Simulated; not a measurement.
Eu: collinear spin orders tried at one geometry (relaxed with r²SCAN+D4), each a single point on a coarse k-mesh and not all checked for lower states; spin gives the starting moment in μB.

A:
```yaml
crystal:
  lattice:
    - [-2.21875, 2.21875, 2.21875]
    - [2.21875, -2.21875, 2.21875]
    - [2.21875, 2.21875, -2.21875]
  atoms:
    - { symbol: Eu, position: [0.00000, 0.00000, 0.00000], spin: 7.7 }
```

B:
```yaml
crystal:
  lattice:
    - [2.21875, -3.13779, 0.00000]
    - [2.21875, 3.13779, 0.00000]
    - [0.00000, 0.00000, 6.27558]
  atoms:
    - { symbol: Eu, position: [0.00000, 0.00000, 0.00000], spin: 7.7 }
    - { symbol: Eu, position: [0.50000, 0.50000, 0.50000], spin: -7.7 }
```

C:
```yaml
crystal:
  lattice:
    - [4.43751, 0.00000, 0.00000]
    - [0.00000, 4.43751, 0.00000]
    - [0.00000, 0.00000, 4.43751]
  atoms:
    - { symbol: Eu, position: [0.00000, 0.00000, 0.00000], spin: 7.7 }
    - { symbol: Eu, position: [0.50000, 0.50000, 0.50000], spin: -7.7 }
```

Order them by energy (lowest first) at the level plane-wave PAW r²SCAN+D4.

A (0 meV/atom), B (24 meV/atom), C (72 meV/atom)

Largest site moments (Löwdin): A 7.83, B 7.31, C 7.10 μB.

The 4f shell is in the valence, and the state reached may lie above the lowest one.

Space group Im-3m (bcc (W type)). Symmetry was held in the r²SCAN+D4 relaxation. The runs shown start from the moments given; the last run of the workflow is ferromagnetic, chosen from 3 collinear starts compared on coarse meshes (ties went to the first, and starts can fall back to one state), not a proven ground state. Textbook magnetic order: helical. Caveat: open 4f shells can settle in a state that is not the lowest. No Hubbard U is applied. The pairwise dispersion correction was not fitted to metals. Spin–orbit coupling is left out wherever it is not named.

Potentials: the later of the program's two PAW sets.
